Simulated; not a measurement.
Gd:
```yaml
crystal:
  lattice:
    - [3.53967, 0.00000, 0.00000]
    - [-1.76984, 3.06545, 0.00000]
    - [0.00000, 0.00000, 5.64493]
  atoms:
    - { symbol: Gd, position: [0.33333, 0.66667, 0.50000], spin: 7.4 }
    - { symbol: Gd, position: [0.66667, 0.33333, 0.00000], spin: -7.4 }
```

Relaxed with PBEsol. Special points in fractions of this cell's reciprocal vectors: Γ (0.000, 0.000, 0.000); M (0.500, 0.000, 0.000); K (0.333, 0.333, 0.000); A (0.000, 0.000, 0.500); L (0.500, 0.000, 0.500); H (0.333, 0.333, 0.500).

Question: List the band energies nearest the Fermi level at these points for plane-wave PAW PBEsol.

Answer: In eV from the Fermi level; about four levels below and three above (degenerate sets whole), none deeper than 8.9 eV; points with the same levels are listed once.

```
k                            below                above
---  -----------------------------  -------------------
Γ ↑        -4.37 -4.37 -4.35 -2.08  0.52 0.60 0.68 0.68
M ↑        -4.34 -1.89 -1.25 -1.06       0.46 0.63 0.69
K ↑        -1.04 -0.58 -0.17 -0.16       0.61 0.63 0.66
A ↑  -4.37 -4.37 -4.35 -3.40 -2.75  0.23 0.53 0.71 0.71
L ↑        -4.35 -2.04 -1.78 -0.34       0.32 0.60 0.69
H ↑        -0.61 -0.54 -0.47 -0.23       0.27 0.67 0.72
```

Space group P6_3/mmc (hcp (Mg type)). The PBEsol relaxation kept the symmetry of its start, as lowered by the spin order. Magnetic state: antiferromagnetic, chosen from 5 collinear starts compared on coarse meshes (ties went to the first, and starts can fall back to one state), not a proven ground state. Textbook magnetic order: ferromagnetic. The 4f shell is in the valence, and the state reached may lie above the lowest one. No Hubbard U is applied. Point labels and valley counts follow the cell and symmetry of the run, lower than the named group. Scalar-relativistic: spin–orbit coupling is off unless named, which matters more the heavier the elements.

Potentials: the later of the program's two PAW sets.
